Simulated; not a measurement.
A plane-wave DFT run (scalar-relativistic PAW potentials unless the input names others): input and command.

```yaml
crystal:
  lattice:
    - [4.1784479973, -0.0002270198, -0.0003785171]
    - [-0.0002238567, 4.1795449655, 0.0002192735]
    - [-0.0003690545, 0.0002163198, 4.1804048156]
  atoms:
    - { symbol: Cs, position: [4.406e-07, 4.479e-07, 1.2235e-06] }
    - { symbol: Mg, position: [0.4999828081, 0.4999906634, 0.4999947394] }
    - { symbol: F, position: [9.5808e-06, 0.5000099047, 0.5000022756] }
    - { symbol: F, position: [0.5000026131, -8.1913e-06, 0.5000049044] }
    - { symbol: F, position: [0.5000045573, 0.5000071753, -3.1429e-06] }
basis:
  ecutwfc: 420
kpoints:
  mp_grid: { grid: [6, 6, 6] }
hamiltonian:
  xc: pbesol
scf:
  occupations: { method: gaussian, width: 0.05 }
  max_iter: "yes please"
output:
  forces: true
  eigenvalues: true
  stress: true
```

```bash
dft run input.yaml --threads 1 --pin off --max-ram 2560MiB --backend cpu --events-out ev --progress --plain --runs-dir out
```

**Question.** What is wrong with this input?

**Answer.** The program refuses it, because of a value of the wrong type (scf.max_iter: not typed → "yes please"). Without that key it is accepted.

Abridged log:
```
Error: YAML parse error: error: line 20 column 13: invalid u64
  --> <input>:20:13
   |
18 | scf:
19 |   occupations: { method: gaussian, width: 0.05 }
20 |   max_iter: "yes please"
   |             ^ invalid u64
21 | output:
22 |   forces: true
   |
```